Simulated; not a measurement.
Crystals of one structure type (rock salt), relaxed and computed with plane-wave PAW r²SCAN.

| crystal | a (Å) | gap (eV) | ΔH_f (eV/atom) |
|---|---|---|---|
| TiN | 4.233 | none | -1.93 |
| YN | 4.896 | 0.58 | -1.97 |
| ZrN | 4.586 | none | -1.93 |
| LaN | 5.305 | 0.20 | -1.51 |

Standing as an ambient phase not checked: LaN, rock salt. All cells were relaxed under the symmetry of their starts (and spin orders); stability against distortions was not tested throughout. Rows with no word on spin ran without spin polarisation. Scalar-relativistic: spin–orbit coupling is off unless named, which matters more the heavier the elements.

Potentials: the earlier of the program's two PAW sets. The files were generated under PBE; for other functionals the program regenerates the frozen cores, and for LDA and PBEsol the local potential too.

Formation energies count from the lowest solids of the elements computed at the same level, not from gases.
